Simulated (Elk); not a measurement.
**Doping ScSi$_{2}$ through the nuclear charge of Sc**

The nuclei carry fractional charges, and the cell as many electrons: an alchemical model of alloying.

The cell is held:

```
cell (Å)
  3.6600 0.0000 0.0000
  -1.8300 3.1697 0.0000
  0.0000 0.0000 3.8700
atom  nuclear charge  fractional position
  1  21.00  0.0000 0.0000 0.0000
  2  14.00  0.3333 0.6667 0.5000
  3  14.00  0.6667 0.3333 0.5000
```

The cell is entry 1538810 of the Crystallography Open Database, unrelaxed.

All numbers are PBEsol results (scalar-relativistic) from Elk 11.2.3 (with local patches), with a Γ-centred 10×10×8 k mesh, Fermi–Dirac smearing of 0.054 eV, R·Kmax = 7.5, lmax = 8, sphere radii Sc 2.06, Si 1.89 bohr, no spin polarisation. Methods: all-electron APW+lo with Dirac cores.

Elk's basis wasn't converged run by run.

Atom 1 changes charge, and the electrons follow. A fractional atom takes the basis of the next heavier element. The Si 2p3/2 level counts as depth below the Fermi level (valence top where gapped). N(EF) comes from the interpolated density of states, gaps from the mesh and a band path.

```json
{"charges": "20.80 (Ca–Sc)", "gap (eV)": "0.00", "N(EF), interpolated DOS (states/eV/atom)": "0.60", "sphere electrons − Z, atom 1": "-2.327", "interstitial electrons": "6.926", "Si 2p3/2 (eV)": "89.90"}
{"charges": "20.85 (Ca–Sc)", "gap (eV)": "0.00", "N(EF), interpolated DOS (states/eV/atom)": "0.60", "sphere electrons − Z, atom 1": "-2.335", "interstitial electrons": "6.936", "Si 2p3/2 (eV)": "89.90"}
{"charges": "21.00 (Sc)", "gap (eV)": "0.00", "N(EF), interpolated DOS (states/eV/atom)": "0.61", "sphere electrons − Z, atom 1": "-2.354", "interstitial electrons": "6.962", "Si 2p3/2 (eV)": "89.89"}
{"charges": "21.10 (Sc–Ti)", "gap (eV)": "0.00", "N(EF), interpolated DOS (states/eV/atom)": "0.62", "sphere electrons − Z, atom 1": "-2.365", "interstitial electrons": "6.976", "Si 2p3/2 (eV)": "89.90"}
{"charges": "21.40 (Sc–Ti)", "gap (eV)": "0.00", "N(EF), interpolated DOS (states/eV/atom)": "?", "sphere electrons − Z, atom 1": "-2.381", "interstitial electrons": "7.005", "Si 2p3/2 (eV)": "89.95"}
{"charges": "host + 0.40 e on a uniform background", "gap (eV)": "0.00", "N(EF), interpolated DOS (states/eV/atom)": "0.50", "sphere electrons − Z, atom 1": "-2.288", "interstitial electrons": "?", "Si 2p3/2 (eV)": "90.09"}
```

Problem. Fill in "interstitial electrons" for the row "host + 0.40 e on a uniform background".

Solution. 7.212.

Problem. What belongs in the row "21.40 (Sc–Ti)", column "N(EF), interpolated DOS (states/eV/atom)"?

Solution. 0.59.

Problem. Test the rigid-band picture on the row 21.10 (Sc–Ti).

Solution. It adds 0.10 electrons a cell. With a mean N(EF) of 1.85 states/eV a cell, rigid bands would move the Fermi level by +0.05 eV. The Si 2p3/2 level deepens by +0.01 eV. The two needn't agree, since the added charge also shifts the potential at the watched atom.

Time and hardware: 6 timed runs behind this (inputs of 3 atoms) needed 48 to 50 s of wall time each (median 49 s), on one thread of Arm Neoverse V2. Launch command: `OMP_NUM_THREADS=1 elk`. The machines were shared with other jobs.
